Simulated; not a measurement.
Be₄H:
```
Be4H
1.0
    2.18432     0.00000     0.00000
   -1.09216     1.89168     0.00000
    0.00000     0.00000     8.36476
Be H
4 1
Direct
  0.33333   0.66667   0.67461
  0.66667   0.33333   0.89301
  0.33333   0.66667   0.10699
  0.66667   0.33333   0.32539
  0.00000   0.00000   0.50000
```

Relaxed with PBE+D3(BJ). Special points in fractions of this cell's reciprocal vectors: Γ (0.000, 0.000, 0.000); M (0.500, 0.000, 0.000); K (0.333, 0.333, 0.000); A (0.000, 0.000, 0.500); L (0.500, 0.000, 0.500); H (0.333, 0.333, 0.500).

Problem. List the band energies nearest the Fermi level at these points for PBE+D3(BJ) (plane waves, PAW).

Solution. In eV from the Fermi level; about four levels below and three above (degenerate sets whole), none deeper than 8.9 eV; points with the same levels are listed once.

```csv
k,below,above
Γ,-6.32 -3.22,4.77 4.99 15.09
M,-3.99 -3.64 -2.71 -0.21,1.78 3.44 3.68
K,-0.64 -0.64 -0.17 -0.11 -0.11,4.95 5.49 6.16 6.16
A,-8.55 -7.57 -1.85,1.59 10.09 10.35
L,-4.52 -3.03 -2.86 -0.20,2.05 2.82 2.89
H,-0.64 -0.64 -0.11 -0.11,1.87 2.05 6.17 6.17
```

Space group P-3m1. The start of the workflow was typed in or built on a structure type; neither database checked (COD, Materials Project) lists it. Its standing as an ambient phase is unchecked. The cell was relaxed with PBE+D3(BJ) under the symmetry of its start; its stability against distortions is not shown here. Its formation energy is positive at this level, so the cell may be metastable or incomplete.

Potentials: the earlier of the program's two PAW sets.
